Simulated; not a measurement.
The elements of this relaxed trial crystal are hidden behind letters.

```
lattice vectors (Å)
   5.0243    0.0000    0.0000
  -2.5121    4.3512    0.0000
   0.0000    0.0000    5.3379
fractional positions
X 0.0000 0.0000 0.5000
Z 0.3333 0.6667 0.6026
Z 0.6667 0.3333 0.3974
Z 0.0000 0.0000 0.0000
```

Computed with DFT PBE, scalar-relativistic, plane waves, PAW. Settings of the last relaxation (4-atom cell): 420 eV, 6×6×6 k points, Gaussian smearing of 0.02 eV, no spin polarisation.

| Item | Value |
| --- | --- |
| Space group | P-3m1 (No. 164) |
| Conventional cell | a = 5.024 Å, c = 5.338 Å |
| Volume per atom | 29.17 Å³ |
| Density | 4.05 g/cm³ |
| Energy over the elements | −1.374 eV/atom |
| Gap on the 6×6×6 mesh of the 4-atom cell | 1.49 eV |

Energies are uncorrected and count from the elements' standard states at the same level.

Problem. X is a d-block element of period 4 and Z is a p-block element of period 4. Which elements are they?

Solution. X = Sc, Z = Br, so the formula is ScBr3. Density times volume gives a mean mass of 4.05 × 29.17/1.6605 = 71.1 u per atom, and this set has 71.2 u. Sc is surrounded by 2 Br at 2.67 Å and 6 Br at 2.95 Å; Br on a site of symmetry 3m is surrounded by 3 Sc at 2.95 Å, 3 Br at 3.10 Å and 3 Br at 3.59 Å; Br on a site of symmetry -3m has 2 Sc at 2.67 Å and 6 Br at 3.59 Å. Other sets within the hints have nearly the same mass, so mass alone doesn't settle it; this one was computed.

Kohn–Sham gaps at this level usually fall short of measured ones. A structure relaxed within its symmetry needn't be a true minimum.

Wall time of the runs with 4 atoms in the input, where recorded: PBE single point, 3.2 s; PBE cell relaxation, 34 s. They ran on one thread of Arm Neoverse V1. Launch command: `dft run input.yaml --threads 1 --pin off --max-ram 2048MiB --backend cpu --events-out ev --progress --plain --runs-dir out`. Each time covers all that its run computed. The hosts were shared, so the times are rough. The program was a development build.
